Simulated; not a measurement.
The calculation used DFT PBE, scalar-relativistic, plane waves, PAW.

Settings: cutoff 420 eV, Γ-centred mesh 18×18×6 on the computed 3-atom cell, Gaussian smearing of 0.10 eV; no spin polarisation.

Structure with the computed forces (eV/Å) in the last three columns:

```xyz
3
Lattice="2.8684 0.0000 0.0000 -1.4342 2.4841 0.0000 0.0000 0.0000 7.2544" Properties=species:S:1:pos:R:3:forces:R:3 pbc="T T T" pressure_GPa=17.20
Hg    0.0000    0.0000    0.0000    0.0000    0.0000    0.0000
Al    0.0000    1.6561    5.0700    0.0000    0.0000   -2.0460
Al    1.4342    0.8280    2.1844    0.0000    0.0000    2.0460
```

Stress tensor (GPa, compression positive):

```
17.80  0.00  0.00
 0.00 17.80  0.00
 0.00  0.00 15.99
```

Spin–orbit coupling is left out, which can shift energies with elements as heavy as these.

The PBE single point behind this (3 atoms in its input) took 4.3 s of wall time on one thread (processor not recorded). The program was a development build.
